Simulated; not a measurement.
Input file for the program:

Input:
```yaml
crystal:
  lattice:
    - [-1.8833222208, 1.8833222208, 1.8557795739]
    - [1.8833222208, -1.8833222208, 1.8557795739]
    - [1.8833222208, 1.8833222208, -1.8557795739]
  atoms:
    - { symbol: In, position: [0.0, 0.0, 0.0] }
kpoints:
  mp_grid: { grid: [15, 15, 15] }
basis: { xc_grid: 2 }
hamiltonian:
  xc: pbe
  dispersion: d3bj
  pseudopotentials: { kind: paw }
scf:
  occupations: { method: gaussian, width: 0.1 }
relax:
  f_tol: 0.01
  max_steps: 60
  cell: { stress_tol: 0.008 }
output: { eigenvalues: true }
```

Output (shortened):

```
Pseudopotential: In, paw, valence charge 13
Functional definition: PBE
Crystal: 1 atoms, lattice volume = 26.329 Å³
Basis set: ecut = 420 eV, 531 PW (Γ), exchange–correlation on 48×48×48 points (8 copies of the dense FFT grid, shifted against one another)
Bands: 11, of which v1, the nominal top of the filled ones, is band 7 counted from 1 (6 counted from 0)
Symmetry: 16 space group operations
Space group: I4/mmm (ITA 139), of the structure as read, at distance tolerance 3.0e-5 Å
k-points: 288 of 3375
SCF 1 converged in 8 iterations: F = -5598.161699 eV  dr2 = 4.99e-9
relax step   1: F+E_penalty+E_count = -5598.16169868 eV  Δ(F+E_penalty+E_count) = +0.000e0 eV  max|allowed force component| = 0.000e0 eV/Å  Δτ_max = 0.0000 Å  P = -0.053 GPa  Ω = 26.329 Å³  (8 SCF iters, dr2 threshold 1.00e-7 eV, accepted)
Crystal: 1 atoms, lattice volume = 26.299 Å³
SCF 2 converged in 3 iterations: F = -5598.161839 eV  dr2 = 9.19e-9
relax step   2: F+E_penalty+E_count = -5598.16183908 eV  Δ(F+E_penalty+E_count) = -1.404e-4 eV  max|allowed force component| = 0.000e0 eV/Å  Δτ_max = 0.0000 Å  P = -0.001 GPa  Ω = 26.299 Å³  energy of the carried Pulay correction = +7.900e-6 eV  (3 SCF iters, …
Crystal: 1 atoms, lattice volume = 26.299 Å³
SCF 3 converged in 3 iterations: F = -5598.161986 eV  dr2 = 5.87e-9
relax step   3: F+E_penalty+E_count = -5598.16198630 eV  Δ(F+E_penalty+E_count) = -1.472e-4 eV  max|allowed force component| = 0.000e0 eV/Å  Δτ_max = 0.0000 Å  P = +0.007 GPa  Ω = 26.299 Å³  energy of the carried Pulay correction = +7.766e-6 eV  (3 SCF iters, …
Crystal: 1 atoms, lattice volume = 26.403 Å³
Basis set: ecut = 420 eV, 521 PW (Γ), exchange–correlation on 48×48×48 points (8 copies of the dense FFT grid, shifted against one another)
SCF 4 converged in 5 iterations: F = -5598.164354 eV  dr2 = 3.70e-9
relax step   4: F+E_penalty+E_count = -5598.16435433 eV  Δ(F+E_penalty+E_count) = -2.368e-3 eV  max|allowed force component| = 0.000e0 eV/Å  Δτ_max = 0.0000 Å  P = -0.149 GPa  Ω = 26.403 Å³  energy of the carried Pulay correction = -2.578e-5 eV  (5 SCF iters, …
Crystal: 1 atoms, lattice volume = 26.280 Å³
SCF 5 converged in 4 iterations: F = -5598.163278 eV  dr2 = 5.52e-8
relax step   5: F+E_penalty+E_count = -5598.16327754 eV  Δ(F+E_penalty+E_count) = +1.077e-3 eV  max|allowed force component| = 0.000e0 eV/Å  Δτ_max = 0.0000 Å  P = +0.002 GPa  Ω = 26.280 Å³  energy of the carried Pulay correction = +1.006e-5 eV  (4 SCF iters, …
Crystal: 1 atoms, lattice volume = 26.234 Å³
SCF 6 converged in 8 iterations: F = -5598.164542 eV  dr2 = 5.00e-14
relax step   6: F+E_penalty+E_count = -5598.16454167 eV  Δ(F+E_penalty+E_count) = -1.873e-4 eV  max|allowed force component| = 0.000e0 eV/Å  Δτ_max = 0.0000 Å  P = +0.094 GPa  Ω = 26.234 Å³  energy of the carried Pulay correction = +2.120e-5 eV  (8 SCF iters, accepted)
Crystal: 1 atoms, lattice volume = 26.292 Å³
SCF 7 converged in 3 iterations: F = -5598.164544 eV  dr2 = 1.62e-8
relax step   7: F+E_penalty+E_count = -5598.16454363 eV  Δ(F+E_penalty+E_count) = -1.960e-6 eV  max|allowed force component| = 0.000e0 eV/Å  Δτ_max = 0.0000 Å  P = +0.005 GPa  Ω = 26.292 Å³  energy of the carried Pulay correction = +5.029e-6 eV  (3 SCF iters, …
Crystal: 1 atoms, lattice volume = 26.295 Å³
SCF 8 converged in 3 iterations: F = -5598.164543 eV  dr2 = 1.62e-10
relax step   8: F+E_penalty+E_count = -5598.16454323 eV  Δ(F+E_penalty+E_count) = +3.932e-7 eV  max|allowed force component| = 0.000e0 eV/Å  Δτ_max = 0.0000 Å  P = +0.001 GPa  Ω = 26.295 Å³  energy of the carried Pulay correction = +4.427e-6 eV  (3 SCF iters, …
Crystal: 1 atoms, lattice volume = 26.295 Å³
SCF 9 converged in 6 iterations: F = -5598.164551 eV  dr2 = 1.45e-14
relax step   9: F+E_penalty+E_count = -5598.16455124 eV  Δ(F+E_penalty+E_count) = -8.006e-6 eV  max|allowed force component| = 0.000e0 eV/Å  Δτ_max = 0.0000 Å  P = -0.006 GPa  Ω = 26.295 Å³  stress off target by 7.06e-3 GPa  SCF on the basis re-selected at …
SCF converged after 6 iterations
Stability not checked: this state was not tested for a lower state beside it, because too few of the mixer's solves of this state at the end of the SCF gave a …
Free energy (F): -5598.164551 eV
Harris-Foulkes:  -5598.164551 eV  (|F-HF|=9.09e-13)
Internal energy: -5598.162952 eV  (E = F + TS)
E sigma→0 (E₀):  -5598.163752 eV
Entropy (-TS):   -0.001599 eV (-1.599 meV/atom)
Fermi energy:    10.157962 eV
--- Per-component energies (eV) ---
  E_band       = -24.291753
  E_kinetic    = 241.364998
  E_local      = -1078.139669  (includes V_loc(G=0)·N_el)
  E_nonlocal   = 366.039327
  E_hartree    = 422.637380
  E_xc         = -216.092425
  E_vxc        = -100.094064  (∫ρ·V_xc dr)
  E_paw        = -4152.002666  (= ΣΔE_a)
  E_vpaw       = -298.737134  (= ΣTr[D̂ρ^β])
  E_aug_tail   = 0.000026  (compensation charges beyond the density's cutoff)
  E_ewald      = -1181.633717
  E_disp       = -0.336208  (pairwise vdW)
  E_smearing   = -0.001599  (= −TS)
  E_closure    =  0.000000  (closes the sum)
  Σ components = -5598.164551   (vs F -5598.164551, Δ=0.00e0)
--- Forces (eV/Å), atoms counted from 1 ---
  atom   1  In     0.00000000     0.00000000     0.00000000
  max |Σ_I F_I| component: 0.0 eV/Å
--- Stress (GPa, compression-positive) ---
       -0.005776       0.000000       0.000000
        0.000000      -0.005776       0.000000
        0.000000       0.000000      -0.007056
  P = ⅓ Tr σ = -0.0062 GPa (-0.062 kbar)
--- Band table (eV; the first three rows and the last of 288) ---
  k-point 0: bands = ["-4.5384", "-4.4575", "-4.4575", "-4.2705", "-4.1893", "0.6809", "20.6185", "20.6185", "21.9178", "23.2371", "23.2371"]
  k-point 1: bands = ["-4.5319", "-4.4612", "-4.4410", "-4.2758", "-4.1917", "0.7773", "19.3254", "20.6417", "21.4561", "22.9077", "22.9531"]
  k-point 2: bands = ["-4.5151", "-4.4716", "-4.3940", "-4.2897", "-4.1983", "1.0681", "17.1165", "20.5035", "20.5941", "22.4606", "22.5599"]
  k-point 287: bands = ["-4.6100", "-4.5826", "-4.1030", "-4.1014", "-4.0791", "9.8107", "10.9127", "11.7319", "12.8674", "15.2489", "16.4187"]
--- Relaxed structure (8 steps of the walk, 7 accepted, 1 SCFs on fresh bases) ---
  F+E_penalty+E_count = -5598.16455124 eV   max|allowed force component| = 0.000e0 eV/Å   (the final SCF, on the basis selected at the relaxed cell)
  cell:  # Å, volume = 26.2946 Å³
    - [-1.9316673525657766, 1.9316673525657766, 1.7617422100018347]
    - [1.9316673525657766, -1.9316673525657766, 1.7617422100018347]
    - [1.9316673525657766, 1.9316673525657766, -1.7617422100018347]
  atoms:
    - { symbol: In, position: [0.0, 0.0, 0.0] }
```

Cost: around 40 core-seconds (rough) on shared cores.

The relaxed cell is body-centred tetragonal with c/a = 0.91, a hypothetical form of indium not far from bcc. Ordinary indium has the same space group but a c/a well above 1 in this setting, so this cell doesn't test the functional on the real metal. The PBE+D3(BJ) relaxation kept the symmetry of its start; whether a distortion lowers the energy is not shown. The pairwise dispersion correction was not fitted to metals. Scalar-relativistic: spin–orbit coupling is off unless named, which matters more the heavier the elements.

Potentials: the later of the program's two PAW sets.

The program is a plane-wave DFT code.
